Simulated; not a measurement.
In HSE06 in a plane-wave PAW code, ZnS in the trigonal phase (R3m; Pearson symbol hR10) relaxes to a = 3.835 Å, c = 47.065 Å. Zn on 3a has 4 nearest neighbours from 2.35 Å (tetrahedral); Zn on 3a has 4 nearest neighbours from 2.35 Å (tetrahedral); Zn on 3a has 4 nearest neighbours from 2.35 Å (tetrahedral); Zn on 3a has 4 nearest neighbours from 2.35 Å (tetrahedral).

It is gapped at this level: 3.33 eV (direct). The valence maximum lies at Γ and the conduction minimum at Γ.

The bulk modulus is 74.7 GPa. Bader charges are Zn +0.98, S -0.98 e.

The workflow started from an entry of the Crystallography Open Database (COD), which files this formula under 4 space groups. It is not the phase usual at ambient conditions (space group No. 186, 216). The cell was relaxed with HSE06 under the symmetry of its start; whether a distortion lowers the energy is not shown. The hybrid was solved on a coarse mesh, the path and, where they were found, the r²SCAN edge points; its band edges are the extreme levels among these.

Potentials: the later of the program's two PAW sets.
